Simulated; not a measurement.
A run. Input:

Input:
```yaml
crystal:
  lattice:
    - [2.5242838428, 1.4573959562, 4.4382882909]
    - [-2.5242838428, 1.4573959562, 4.4382882909]
    - [0.0, -2.9147919123, 4.4382882909]
  atoms:
    - { symbol: Ti, position: [0.1513607746, 0.1513607746, 0.1513607746] }
    - { symbol: Ti, position: [0.8486392254, 0.8486392254, 0.8486392254] }
    - { symbol: Ti, position: [0.6045363424, 0.3954636576, 0.0] }
    - { symbol: Ti, position: [0.0, 0.6045363424, 0.3954636576] }
    - { symbol: Ti, position: [0.3954636576, 0.0, 0.6045363424] }
    - { symbol: Si, position: [0.5, 0.5, 0.5] }
kpoints:
  mp_grid: { grid: [10, 10, 10] }
basis: { xc_grid: 2 }
hamiltonian:
  xc: pbe
  pseudopotentials: { kind: paw }
scf:
  occupations: { method: gaussian, width: 0.05 }
relax:
  f_tol: 0.01
  max_steps: 60
  cell: { stress_tol: 0.015 }
output: { eigenvalues: true }
```

Output (shortened):

```
Pseudopotential: Ti, paw, valence charge 12
Pseudopotential: Si, paw, valence charge 4
Functional definition: PBE
Crystal: 6 atoms, lattice volume = 97.968 Å³
Basis set: ecut = 420 eV, 1911 PW (Γ), exchange–correlation on 72×72×72 points (8 copies of the dense FFT grid, shifted against one another)
Bands: 39, of which v1, the nominal top of the filled ones, is band 32 counted from 1 (31 counted from 0)
Symmetry: 6 space group operations
Space group: R32 (ITA 155), of the structure as read, at distance tolerance 4.6e-5 Å
k-points: 116 of 1000 (time reversal used)
SCF iter   1: F=—  HF=-13135.937147 eV  |F-HF|=—  |Δ(HF+E_count)|=         —  Δρ=7.63e-3  dr2=8.27e-2  ethr=1.77e-3  ⟨swp⟩=7.5  Hψ=19702  notcnv=0
preconditioner: auto → Kerker (q_TF=auto, 2.541 Å⁻¹)
SCF iter   2: F=—  HF=-13135.922777 eV  |F-HF|=—  |Δ(HF+E_count)|=   1.44e-2  Δρ=4.17e-3  dr2=2.80e-2  ethr=1.29e-4  ⟨swp⟩=2.0  Hψ=6069  notcnv=0  defer=165
SCF iter   3: F=—  HF=-13135.915812 eV  |F-HF|=—  |Δ(HF+E_count)|=   6.96e-3  Δρ=6.68e-4  dr2=6.29e-4  ethr=4.38e-5  ⟨swp⟩=2.0  Hψ=5831  notcnv=0  defer=165
SCF iter   4: F=—  HF=-13135.915650 eV  |F-HF|=—  |Δ(HF+E_count)|=   1.62e-4  Δρ=1.29e-4  dr2=2.06e-5  ethr=9.82e-7  ⟨swp⟩=2.0  Hψ=5638  notcnv=0  defer=165
SCF iter   5: F=—  HF=-13135.915631 eV  |F-HF|=—  |Δ(HF+E_count)|=   1.88e-5  Δρ=3.61e-5  dr2=1.26e-6  ethr=3.22e-8  ⟨swp⟩=2.2  Hψ=7325  notcnv=0  defer=165
SCF iter   6: F=—  HF=-13135.915631 eV  |F-HF|=—  |Δ(HF+E_count)|=   3.52e-8  Δρ=1.05e-5  dr2=1.09e-7  ethr=1.56e-10  ⟨swp⟩=9.1  Hψ=18961  notcnv=0
SCF iter   7: F=-13135.915631 eV  HF=-13135.915631 eV  |F-HF|=3.99e-9  |Δ(HF+E_count)|=   1.20e-8  Δρ=2.83e-6  dr2=7.35e-9  ethr=1.56e-10  ⟨swp⟩=4.0  Hψ=13661  notcnv=0
SCF 1 converged in 7 iterations: F = -13135.915631 eV  dr2 = 7.35e-9
relax step   1: F+E_penalty+E_count = -13135.91563114 eV  Δ(F+E_penalty+E_count) = +0.000e0 eV  max|allowed force component| = 5.966e-3 eV/Å  Δτ_max = 0.0000 Å  P = -0.029 GPa  Ω = 97.968 Å³  (7 SCF iters, dr2 threshold 1.00e-7 eV, accepted)
Crystal: 6 atoms, lattice volume = 97.927 Å³
iter 1 solved again at ethr=1.86e-8 eV; its pass at ethr=3.10e-3 eV (dr2=1.19e-5 eV) is discarded
SCF iter   1: F=—  HF=-13135.915641 eV  |F-HF|=—  |Δ(HF+E_count)|=         —  Δρ=9.62e-5  dr2=1.16e-5  ethr=1.86e-8  ⟨swp⟩=3.0  Hψ=22306  notcnv=0
preconditioner: auto → Kerker (q_TF=auto, 2.542 Å⁻¹)
SCF iter   2: F=—  HF=-13135.915638 eV  |F-HF|=—  |Δ(HF+E_count)|=   3.68e-6  Δρ=5.15e-5  dr2=4.17e-6  ethr=1.81e-8  ⟨swp⟩=1.0  Hψ=4524  notcnv=0
SCF iter   3: F=—  HF=-13135.915636 eV  |F-HF|=—  |Δ(HF+E_count)|=   2.04e-6  Δρ=1.02e-5  dr2=1.99e-7  ethr=6.52e-9  ⟨swp⟩=2.0  Hψ=5596  notcnv=0
SCF iter   4: F=—  HF=-13135.915636 eV  |F-HF|=—  |Δ(HF+E_count)|=   6.29e-8  Δρ=2.40e-6  dr2=6.02e-9  ethr=3.11e-10  ⟨swp⟩=2.0  Hψ=5640  notcnv=0
iter 5 did not close the SCF: its close was put off for the readings that it lacked (scf_convergence_deferred on its scf_iter line)
SCF iter   5: F=-13135.915636 eV  HF=-13135.915636 eV  |F-HF|=3.17e-10  |Δ(HF+E_count)|=  9.66e-10  Δρ=6.32e-7  dr2=5.24e-10  ethr=9.40e-12  ⟨swp⟩=2.1  Hψ=5982  notcnv=0
SCF iter   6: F=-13135.915636 eV  HF=-13135.915636 eV  |F-HF|=1.09e-11  |Δ(HF+E_count)|=  1.00e-10  Δρ=1.52e-7  dr2=2.24e-11  ethr=1.00e-12  ⟨swp⟩=2.0  Hψ=13344  notcnv=0
SCF 2 converged in 6 iterations: F = -13135.915636 eV  dr2 = 2.24e-11
relax step   2: F+E_penalty+E_count = -13135.91563564 eV  Δ(F+E_penalty+E_count) = -4.505e-6 eV  max|allowed force component| = 7.067e-3 eV/Å  Δτ_max = 0.0015 Å  P = +0.028 GPa  Ω = 97.927 Å³  energy of the carried Pulay correction = +5.032e-6 eV  (6 SCF …
Crystal: 6 atoms, lattice volume = 97.946 Å³
iter 1 solved again at ethr=5.28e-9 eV; its pass at ethr=3.10e-3 eV (dr2=3.38e-6 eV) is discarded
SCF iter   1: F=—  HF=-13135.915643 eV  |F-HF|=—  |Δ(HF+E_count)|=         —  Δρ=5.04e-5  dr2=3.27e-6  ethr=5.28e-9  ⟨swp⟩=2.0  Hψ=19667  notcnv=0
preconditioner: auto → Kerker (q_TF=auto, 2.542 Å⁻¹)
SCF iter   2: F=—  HF=-13135.915640 eV  |F-HF|=—  |Δ(HF+E_count)|=   2.82e-6  Δρ=2.77e-5  dr2=1.27e-6  ethr=5.12e-9  ⟨swp⟩=1.0  Hψ=4524  notcnv=0
SCF iter   3: F=—  HF=-13135.915640 eV  |F-HF|=—  |Δ(HF+E_count)|=   3.57e-7  Δρ=4.70e-6  dr2=3.92e-8  ethr=1.98e-9  ⟨swp⟩=2.0  Hψ=5738  notcnv=0
SCF iter   4: F=—  HF=-13135.915640 eV  |F-HF|=—  |Δ(HF+E_count)|=   1.04e-8  Δρ=1.20e-6  dr2=1.48e-9  ethr=6.12e-11  ⟨swp⟩=2.0  Hψ=5783  notcnv=0
SCF iter   5: F=—  HF=-13135.915640 eV  |F-HF|=—  |Δ(HF+E_count)|=  1.36e-10  Δρ=3.49e-7  dr2=1.44e-10  ethr=2.31e-12  ⟨swp⟩=2.0  Hψ=5815  notcnv=0
SCF iter   6: F=—  HF=-13135.915640 eV  |F-HF|=—  |Δ(HF+E_count)|=  3.09e-11  Δρ=9.06e-8  dr2=8.85e-12  ethr=1.00e-12  ⟨swp⟩=1.1  Hψ=4555  notcnv=0
SCF iter   7: F=-13135.915640 eV  HF=-13135.915640 eV  |F-HF|=0.00e0  |Δ(HF+E_count)|=  3.64e-12  Δρ=2.26e-8  dr2=3.53e-13  ethr=1.00e-12  ⟨swp⟩=5.0  Hψ=16558  notcnv=0
SCF 3 converged in 7 iterations: F = -13135.915640 eV  dr2 = 3.53e-13
relax step   3: F+E_penalty+E_count = -13135.91564011 eV  Δ(F+E_penalty+E_count) = -8.973e-6 eV  max|allowed force component| = 2.507e-4 eV/Å  Δτ_max = 0.0007 Å  P = -0.001 GPa  Ω = 97.946 Å³  energy of the carried Pulay correction = +2.677e-6 eV  (7 SCF iters, accepted)
Crystal: 6 atoms, lattice volume = 97.946 Å³
iter 1 solved again at ethr=6.06e-7 eV; its pass at ethr=3.10e-3 eV (dr2=3.88e-4 eV) is discarded
SCF iter   1: F=—  HF=-13135.915644 eV  |F-HF|=—  |Δ(HF+E_count)|=         —  Δρ=9.25e-7  dr2=5.68e-10  ethr=6.06e-7  ⟨swp⟩=3.0  Hψ=27993  notcnv=0
preconditioner: auto → Kerker (q_TF=auto, 2.542 Å⁻¹)
SCF iter   2: F=—  HF=-13135.915638 eV  |F-HF|=—  |Δ(HF+E_count)|=   6.34e-6  Δρ=4.00e-7  dr2=1.14e-10  ethr=1.00e-12  ⟨swp⟩=4.0  Hψ=11633  notcnv=0
SCF iter   3: F=—  HF=-13135.915638 eV  |F-HF|=—  |Δ(HF+E_count)|=  1.09e-11  Δρ=2.69e-7  dr2=4.82e-11  ethr=1.00e-12  ⟨swp⟩=1.0  Hψ=4524  notcnv=0
SCF iter   4: F=—  HF=-13135.915638 eV  |F-HF|=—  |Δ(HF+E_count)|=  3.64e-12  Δρ=1.27e-7  dr2=1.07e-11  ethr=1.00e-12  ⟨swp⟩=1.0  Hψ=4524  notcnv=0
iter 5 did not close the SCF: its close was put off for the readings that it lacked (scf_convergence_deferred on its scf_iter line)
SCF iter   5: F=-13135.915638 eV  HF=-13135.915638 eV  |F-HF|=3.64e-12  |Δ(HF+E_count)|=  3.64e-12  Δρ=3.85e-8  dr2=1.07e-12  ethr=1.00e-12  ⟨swp⟩=1.0  Hψ=4524  notcnv=0
iter 6 did not close the SCF: its close was put off for the readings that it lacked (scf_convergence_deferred on its scf_iter line)
SCF iter   6: F=-13135.915638 eV  HF=-13135.915638 eV  |F-HF|=3.64e-12  |Δ(HF+E_count)|=    0.00e0  Δρ=2.36e-8  dr2=4.09e-13  ethr=1.00e-12  ⟨swp⟩=1.0  Hψ=4524  notcnv=0
iter 7 did not close the SCF: its close was put off for the readings that it lacked (scf_convergence_deferred on its scf_iter line)
SCF iter   7: F=-13135.915638 eV  HF=-13135.915638 eV  |F-HF|=0.00e0  |Δ(HF+E_count)|=    0.00e0  Δρ=9.94e-9  dr2=6.80e-14  ethr=1.00e-12  ⟨swp⟩=1.0  Hψ=4524  notcnv=0
iter 8 did not close the SCF: its close was put off for the readings that it lacked (scf_convergence_deferred on its scf_iter line)
SCF iter   8: F=-13135.915638 eV  HF=-13135.915638 eV  |F-HF|=1.82e-12  |Δ(HF+E_count)|=    0.00e0  Δρ=2.56e-9  dr2=4.53e-15  ethr=1.00e-12  ⟨swp⟩=1.0  Hψ=4524  notcnv=0
SCF iter   9: F=-13135.915638 eV  HF=-13135.915638 eV  |F-HF|=1.82e-12  |Δ(HF+E_count)|=  1.82e-12  Δρ=1.08e-9  dr2=7.72e-16  ethr=1.00e-12  ⟨swp⟩=2.0  Hψ=10607  notcnv=0
SCF 4 converged in 9 iterations: F = -13135.915638 eV  dr2 = 7.72e-16
relax step   4: F+E_penalty+E_count = -13135.91563779 eV  Δ(F+E_penalty+E_count) = +2.321e-6 eV  max|allowed force component| = 2.507e-4 eV/Å  Δτ_max = 0.0000 Å  P = -0.001 GPa  Ω = 97.946 Å³  stress off target by 3.22e-3 GPa  SCF on the basis re-selected at …
basis re-selected at this cell: Δ(F+E_penalty+E_count) = +2.321e-6 eV, ΔP = +0.000 GPa vs the last step
the relaxation is at rest under the 6 symmetry operations that the run kept from its start: a minimum is not shown …
SCF converged after 9 iterations
Stability not checked: this state was not tested for a lower state beside it, because too few of the mixer's solves of this state at the end of the SCF gave a …
Free energy (F): -13135.915638 eV
Harris-Foulkes:  -13135.915638 eV  (|F-HF|=1.82e-12)
Internal energy: -13135.908923 eV  (E = F + TS)
E sigma→0 (E₀):  -13135.912280 eV
Entropy (-TS):   -0.006715 eV (-1.119 meV/atom)
Fermi energy:    13.318202 eV
--- Per-component energies (eV) ---
  E_band       = -753.862174
  E_kinetic    = 1407.626875
  E_local      = -4325.880171  (includes V_loc(G=0)·N_el)
  E_nonlocal   = 65.893175
  E_hartree    = 1808.369322
  E_xc         = -545.016044
  E_vxc        = -659.902703  (∫ρ·V_xc dr)
  E_paw        = -5751.616141  (= ΣΔE_a)
  E_vpaw       = -858.338600  (= ΣTr[D̂ρ^β])
  E_aug_tail   = 0.000606  (compensation charges beyond the density's cutoff)
  E_ewald      = -5795.286546
  E_smearing   = -0.006715  (= −TS)
  E_closure    = 0.000000  (closes the sum)
  Σ components = -13135.915638   (vs F -13135.915638, Δ=0.00e0)
  [band-id]    e_kinetic+e_local+e_nonlocal+2·e_hartree+e_vxc+e_vpaw+e_augmentation_tail = -753.862174   (vs E_band -753.862174, Δ=7.25e-7)
--- Forces (eV/Å), atoms counted from 1 ---
  atom   1  Ti     0.00000000     0.00000000     0.00025067
  atom   2  Ti     0.00000000     0.00000000    -0.00025067
  atom   3  Ti    -0.00023939     0.00000000     0.00000000
  atom   4  Ti     0.00011969    -0.00020731     0.00000000
  atom   5  Ti     0.00011969     0.00020731     0.00000000
  atom   6  Si     0.00000000     0.00000000     0.00000000
  max |Σ_I F_I| component: 1.32e-16 eV/Å
--- Stress (GPa, compression-positive) ---
       -0.002420       0.000000       0.000000
        0.000000      -0.002420       0.000000
        0.000000       0.000000       0.003217
  P = ⅓ Tr σ = -0.0005 GPa (-0.005 kbar)
--- Band table (eV; the first three rows and the last of 116) ---
  k-point 0: bands = ["-43.4179", "-43.3447", "-43.2024", "-43.0678", "-43.0678", "-19.9177", "-19.8230", "-19.7824", "-19.7824", "-19.7232", "-19.7046", "-19.7046", "-19.5178", "-19.5178", "-19.3173", "-19.3173", "-19.2764", "-19.2583", "-19.0063", …
  k-point 1: bands = ["-43.4157", "-43.3460", "-43.2002", "-43.0711", "-43.0678", "-19.9144", "-19.8247", "-19.7919", "-19.7772", "-19.7519", "-19.6812", "-19.6655", "-19.5209", "-19.5104", "-19.3373", "-19.3173", "-19.2762", "-19.2573", "-19.0205", …
  k-point 2: bands = ["-43.4096", "-43.3495", "-43.1938", "-43.0803", "-43.0679", "-19.9083", "-19.8239", "-19.8018", "-19.7769", "-19.7628", "-19.6329", "-19.6146", "-19.5283", "-19.4923", "-19.3723", "-19.3257", "-19.2791", "-19.2623", "-19.0594", …
  k-point 115: bands = ["-43.3978", "-43.3453", "-43.2225", "-43.0679", "-43.0679", "-19.8871", "-19.8291", "-19.8291", "-19.7059", "-19.6212", "-19.6212", "-19.6140", "-19.5333", "-19.5333", "-19.4689", "-19.3388", "-19.3299", "-19.3299", "-19.0131", …
--- Relaxed structure (3 steps of the walk, 2 accepted, 1 SCFs on fresh bases) ---
  F+E_penalty+E_count = -13135.91563779 eV   max|allowed force component| = 2.507e-4 eV/Å   (the final SCF, on the basis selected at the relaxed cell)
  cell:  # Å, volume = 97.9461 Å³
    - [2.523981514445009, 1.4572214068111322, 4.438375378874312]
    - [-2.523981514445009, 1.4572214068111322, 4.438375378874312]
    - [0.0, -2.9144428135722635, 4.438375378890729]
  atoms:
    - { symbol: Ti, position: [0.15141570264240137, 0.15141570264240137, 0.15141570264240134] }
    - { symbol: Ti, position: [0.8485842973575987, 0.8485842973575987, 0.8485842973575985] }
    - { symbol: Ti, position: [0.6045687771819803, 0.39543122281801973, 0.0] }
    - { symbol: Ti, position: [0.0, 0.6045687771819803, 0.3954312228180197] }
    - { symbol: Ti, position: [0.3954312228180197, 0.0, 0.6045687771819803] }
    - { symbol: Si, position: [0.5, 0.5, 0.49999999999999994] }
```

Cost: around 2.2 core-minutes (rough) on shared cores.

The workflow started from a Materials Project entry (that database holds measured and hypothetical structures alike); the Crystallography Open Database copy checked does not list it. Whether it is the stable phase at ambient conditions was not checked. Symmetry was held in the PBE relaxation; whether a distortion lowers the energy is not shown. The run is not spin-polarised.

Potentials: the later of the program's two PAW sets.

The program is a plane-wave DFT code.
